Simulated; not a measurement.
Computed energy over volume and axial ratio: TiPbO3 (tetragonal-perovskite type, space group P4mm)

TiPbO$_{3}$ (tetragonal-perovskite type, space group P4mm)

Space group P4mm (No. 99); a = 3.8419 Å, b = 3.8419 Å, c = 4.4871 Å, α = 90.00°, β = 90.00°, γ = 90.00°

```csv
atom,site,symmetry,x,y,z
Ti,1b,4mm,0.5000,0.5000,0.4751
Pb,1a,4mm,0.0000,0.0000,0.0236
O,1b,4mm,0.5000,0.5000,0.8631
O,2c,2mm.,0.0000,0.5000,0.3721
```

Grid over V/V₀ and (c/a)/(c/a)₀, subscript 0 meaning the relaxed cell; the conventional c axis lies along z; no internal relaxation.

Computed with r2SCAN (plane waves to 500 eV, PAW, scalar-relativistic). k mesh 9×9×8 (Γ-centred), Fermi-Dirac smearing 0.05 eV. The energy includes the smearing's −TS. Stress and pressure are positive under compression. Points where atoms come too close for the PAW data are left out (x in tables, blank in figures). As the atoms are clamped, bonds stretch with the cell, which overstates energies and stresses. Spin-orbit coupling is left out, though Pb is heavy. TiPbO3 is run without spin polarisation. TiPbO3 was relaxed with its symmetry unable to fall. ΔE is measured from the relaxed starting cell.

ΔE (meV/atom), with V/V₀ across and (c/a)/(c/a)₀ down:

```tsv
(c/a)/(c/a)₀ \ V/V₀	0.960	0.980	1.000	1.020	1.040
0.920	x	x	x	x	x
0.960	x	x	x	9.9	17.3
1.000	11.9	2.9	0.0	2.7	10.4
1.040	19.4	9.8	6.4	8.7	16.0
1.080	39.2	28.4	24.0	25.1	31.4
```

σxx (GPa), with V/V₀ across and (c/a)/(c/a)₀ down:

```
(c/a)/(c/a)₀ \ V/V₀  0.960  0.980  1.000  1.020  1.040
-------------------  -----  -----  -----  -----  -----
0.920                    x      x      x      x      x
0.960                    x      x      x   -5.1   -7.8
1.000                  7.5    3.5    0.0   -3.2   -6.1
1.040                 10.1    6.0    2.2   -1.1   -4.2
1.080                 12.9    8.5    4.6    1.0   -2.2
```

Read from the data:

- Lowest place on the grid: V/V₀ = 1.000, (c/a)/(c/a)₀ = 1.000 (0.0 meV/atom)

The 25 points together took roughly 18 core-minutes.

(Under strain, the slope of the energy per volume gives the stress and its curvature an elastic modulus.)
